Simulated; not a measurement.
**rocksalt-structured CmAs**

Method: PBEsol, scalar-relativistic; collinear spin; PAW, 420 eV, Γ-centred 10×10×10 mesh, 0.05 eV Gaussian smearing. The datasets are the program's generated set soft_2.

```
CELL_PARAMETERS angstrom
0.00000 2.91061 2.91061
2.91061 0.00000 2.91061
2.91061 2.91061 0.00000
ATOMIC_POSITIONS crystal
Cm 0.50000 0.50000 0.50000
As 0.00000 0.00000 0.00000
```

The start was a prototype's sites filled with these elements; the Crystallography Open Database holds the compound in this structure.

Magnetic state: ferromagnetic, site spin moments Cm 6.65; As -0.08 μB.

Which orbitals carry the states at the Fermi level, and how many states are there?

Within 0.1 eV of it: Cm 6d 53 %, As 4p 27 %, Cm 5f 18 % (shares among the projected shells). The density of states at the Fermi level is about 0.34 states/eV per cell, averaged over 0.3 eV.

Density of states (tetrahedra, averaged over 0.3 eV; states/eV per cell of 2 atoms; energy in eV from the Fermi level; projections on Löwdin-orthogonalised atomic orbitals, summed over sites):

```
    E  total  Cm 5f up  Cm 5f down  As 4p  Cm 6d up  Cm 6d down
-5.20    0.0       0.0         0.0    0.0       0.0         0.0
-4.90    0.1       0.0         0.0    0.0       0.0         0.0
-4.60    0.3       0.0         0.0    0.1       0.1         0.0
-4.30    0.7       0.0         0.0    0.3       0.1         0.1
-4.00    1.1       0.1         0.0    0.5       0.2         0.1
-3.70    1.5       0.2         0.0    0.7       0.1         0.1
-3.40    1.2       0.3         0.0    0.5       0.1         0.1
-3.10    3.8       2.6         0.0    0.8       0.1         0.1
-2.80   13.4      12.1         0.0    0.8       0.3         0.1
-2.50    6.9       6.0         0.0    0.5       0.2         0.0
-2.20    2.2       0.5         0.0    1.0       0.4         0.2
-1.90    4.8       0.4         0.1    2.6       0.5         0.9
-1.60    3.2       0.3         0.1    1.6       0.5         0.5
-1.30    2.1       0.2         0.2    1.0       0.4         0.2
-1.00    1.1       0.1         0.1    0.5       0.3         0.0
-0.70    0.5       0.1         0.0    0.2       0.2         0.0
-0.40    0.3       0.0         0.0    0.2       0.1         0.0
-0.10    0.3       0.0         0.0    0.1       0.1         0.1
 0.20    0.5       0.0         0.1    0.1       0.1         0.2
 0.50    1.7       0.0         1.0    0.1       0.1         0.4
 0.80    4.6       0.0         4.0    0.1       0.2         0.2
 1.10   12.6       0.0        11.9    0.1       0.2         0.2
 1.40    4.3       0.0         3.6    0.2       0.3         0.3
 1.70    1.2       0.0         0.6    0.1       0.3         0.1
 2.00    0.9       0.0         0.2    0.1       0.4         0.1
 2.30    1.2       0.0         0.2    0.2       0.5         0.2
 2.60    1.2       0.0         0.2    0.1       0.5         0.2
 2.90    1.2       0.0         0.1    0.1       0.5         0.3
 3.20    1.5       0.0         0.1    0.1       0.7         0.4
 3.50    2.0       0.0         0.1    0.2       0.8         0.5
 3.80    2.1       0.0         0.1    0.2       1.0         0.4
 4.10    2.5       0.0         0.1    0.2       1.2         0.5
 4.40    2.3       0.0         0.1    0.2       0.9         0.7
 4.70    1.7       0.0         0.0    0.2       0.3         0.8
 5.00    2.5       0.0         0.0    0.3       0.9         0.8
 5.30    2.5       0.0         0.0    0.3       0.5         1.0
 5.60    2.2       0.0         0.0    0.3       0.4         0.9
 5.90    1.3       0.0         0.0    0.3       0.3         0.3
```

Formal charges Cm³⁺, As³⁻ leave Cm³⁺ with an open 5f⁷ shell. The run still finds no gap: within 0.1 eV of the Fermi level the projected states are 53 % Cm 6d, 27 % As 4p, 18 % Cm 5f.

Hund's first rule gives Cm³⁺ with 7 f electrons 7 unpaired spins, a spin moment of 7 μB; the run has 6.65 μB on Cm (atomic spheres) and 7.15 f electrons on orthogonalised orbitals. The moment is close to the ion's, so in this run the shell is localised and nearly fully polarised.

Without a U the 5f levels of Cm lie too near the Fermi level, so their share of the states there, and what hangs on it, is overstated. No spin–orbit coupling, a notable omission for heavy elements. The run wasn't fully tested for a lower electronic state. Site moments are of spin, integrated over atomic spheres. Only parallel moments were tried, so the real magnetic order may be another. The relaxed cell is 4 % smaller in volume than the cell of this structure in the Crystallography Open Database (25.68 Å³/atom, 1975).

Cost: a run of the calculation behind this (2 atoms in its input, 2 SCF iterations) took 7.5 s of wall time on 4 threads (processor not recorded). Command: `dft run input.yaml --threads 4 --pin off --max-ram 4096MiB --backend cpu --events-out ev --progress --plain --runs-dir out`. The program was a development build.
